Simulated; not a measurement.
A plane-wave DFT run (scalar-relativistic PAW potentials unless the input names others): input and command.

```yaml
crystal:
  lattice:
    - [3.556840898, 0.0368078856, 0.0115014492]
    - [1.7301296311, 4.1196769422, -0.0084745452]
    - [1.7480888654, 0.7239892004, 5.5644772398]
  atoms:
    - { symbol: Be, position: [0.0, 0.0, 0.0] }
    - { symbol: Be, position: [0.5, 0.5, 0.5] }
    - { symbol: Be, position: [0.5108011655, 0.162153136, 0.8159924711] }
    - { symbol: Be, position: [0.8264493051, 0.9468892832, 0.3994919762] }
    - { symbol: Be, position: [0.4891988345, 0.837846864, 0.1840075289] }
    - { symbol: Be, position: [0.1735506949, 0.0531107168, 0.6005080238] }
    - { symbol: Al, position: [0.8075093283, 0.5899072667, 0.795876789] }
    - { symbol: Al, position: [0.1924906717, 0.4100927333, 0.204123211] }
basis:
  ecutwfc: 420
kpoints:
  mp_grid: { grid: [1, 1, 1] }
hamiltonian:
  xc: pbe
scf:
  occupations: { method: gaussian, width: 0.1 }
  max_iter: 75
output:
  forces: true
  eigenvalues: true
  stress: true
```

```bash
dft run input.yaml --threads 1 --pin off --max-ram 2560MiB --backend cpu --events-out ev --progress --plain --runs-dir out
```

Abridged log:
```
Basis set: ecut = 420 eV, 1581 PW (Γ), exchange–correlation on 48×60×80 points (8 copies of the dense FFT grid, shifted against one another)
Bands: 17, of which v1, the nominal top of the filled ones, is band 9 counted from 1 (8 counted from 0)
Symmetry: 2 space group operations
k-points: 1
SCF iter   1: F=—  HF=-1619.435254 eV  |F-HF|=—  |Δ(HF+E_count)|=         —  Δρ=4.49e-2  dr2=2.97e0  ethr=1.77e-3  ⟨swp⟩=9.0  Hψ=118  notcnv=0
SCF iter   2: F=—  HF=-1618.868037 eV  |F-HF|=—  |Δ(HF+E_count)|=   5.67e-1  Δρ=4.10e-2  dr2=4.22e0  ethr=1.77e-3  ⟨swp⟩=3.0  Hψ=43  notcnv=0  defer=3
SCF iter   3: F=—  HF=-1618.923082 eV  |F-HF|=—  |Δ(HF+E_count)|=   5.50e-2  Δρ=2.78e-2  dr2=2.01e0  ethr=1.77e-3  ⟨swp⟩=3.0  Hψ=29  notcnv=0  defer=3
SCF iter   4: F=—  HF=-1618.694918 eV  |F-HF|=—  |Δ(HF+E_count)|=   2.28e-1  Δρ=2.08e-2  dr2=6.64e-1  ethr=1.77e-3  ⟨swp⟩=2.0  Hψ=29  notcnv=0  defer=3
SCF iter   5: F=—  HF=-1618.578966 eV  |F-HF|=—  |Δ(HF+E_count)|=   1.16e-1  Δρ=1.04e-2  dr2=1.48e-1  ethr=1.77e-3  ⟨swp⟩=3.0  Hψ=27  notcnv=0  defer=3
SCF iter   6: F=—  HF=-1618.581280 eV  |F-HF|=—  |Δ(HF+E_count)|=   2.31e-3  Δρ=1.10e-2  dr2=2.56e-1  ethr=8.23e-4  ⟨swp⟩=2.0  Hψ=26  notcnv=0  defer=3
SCF iter   7: F=—  HF=-1618.565107 eV  |F-HF|=—  |Δ(HF+E_count)|=   1.62e-2  Δρ=2.49e-3  dr2=1.42e-2  ethr=8.23e-4  ⟨swp⟩=1.0  Hψ=14  notcnv=0  defer=3
SCF iter   8: F=—  HF=-1618.563939 eV  |F-HF|=—  |Δ(HF+E_count)|=   1.17e-3  Δρ=6.26e-4  dr2=8.93e-4  ethr=7.89e-5  ⟨swp⟩=1.0  Hψ=14  notcnv=0
automatic band count: iteration 8 solves 14 bands in place of 17: the levels show a gap, and the empty bands left out lie too high to hold charge; the band table lists the bands solved (type scf.n_extra_bands for more)
SCF iter   9: F=—  HF=-1618.563871 eV  |F-HF|=—  |Δ(HF+E_count)|=   6.78e-5  Δρ=1.69e-4  dr2=5.78e-5  ethr=4.96e-6  ⟨swp⟩=1.0  Hψ=14  notcnv=0
SCF iter  10: F=—  HF=-1618.563725 eV  |F-HF|=—  |Δ(HF+E_count)|=   1.46e-4  Δρ=4.56e-5  dr2=4.09e-6  ethr=3.21e-7  ⟨swp⟩=1.0  Hψ=14  notcnv=0
SCF iter  11: F=—  HF=-1618.563725 eV  |F-HF|=—  |Δ(HF+E_count)|=   2.14e-7  Δρ=1.10e-5  dr2=2.07e-7  ethr=2.27e-8  ⟨swp⟩=1.0  Hψ=14  notcnv=0
SCF iter  12: F=-1618.563725 eV  HF=-1618.563725 eV  |F-HF|=4.83e-9  |Δ(HF+E_count)|=   5.78e-9  Δρ=1.65e-6  dr2=6.24e-9  ethr=5.56e-10  ⟨swp⟩=4.0  Hψ=39  notcnv=0
SCF 1 converged in 12 iterations: F = -1618.563725 eV  dr2 = 6.24e-9
SCF converged after 12 iterations
Free energy (F): -1618.563725 eV
Harris-Foulkes:  -1618.563725 eV  (|F-HF|=4.83e-9)
Internal energy: -1618.518176 eV  (E = F + TS)
E sigma→0 (E₀):  -1618.540950 eV
Entropy (-TS):   -0.045549 eV (-5.694 meV/atom)
Fermi energy:    8.319653 eV
--- Forces (eV/Å), atoms counted from 1 ---
  atom   1  Be     0.00000000     0.00000000     0.00000000
  atom   2  Be     0.00000000     0.00000000     0.00000000
  atom   3  Be     0.02430442    -0.61897888    -0.48815227
  atom   4  Be     0.01460459    -0.25118215    -0.43243993
  atom   5  Be    -0.02430442     0.61897888     0.48815227
  atom   6  Be    -0.01460459     0.25118215     0.43243993
  atom   7  Al     0.00048094    -0.25451014    -0.30650004
  atom   8  Al    -0.00048094     0.25451014     0.30650004
--- Stress (GPa, compression-positive) ---
      -28.441043      -1.492582      -0.399519
       -1.492582      84.059673      41.298056
       -0.399518      41.298054     -25.490549
  P = ⅓ Tr σ = 10.0427 GPa (100.427 kbar)
```

Question: Find the fault.

Answer: The fault is one k-point for a small cell (kpoints.mp_grid.grid: [12, 10, 8] → [1, 1, 1], the first being the value of the sound run). Setting it back cures it. The run converged all the same, with an energy at zero smearing 1.5 eV/atom above the reference's, pressure 10.04 GPa, largest force 0.789 eV/Å, gap on the mesh 0.19 eV, so convergence alone doesn't show that an input is right. A reference run on usual settings, whose relaxation ended at this geometry, converged, and the end of its own relaxation has pressure 0.01 GPa, largest force 0.004 eV/Å, no gap on the mesh.

The run took 0.56 s on 1 thread of Arm Neoverse V2, with other jobs on the host, peak memory 0.25 GiB.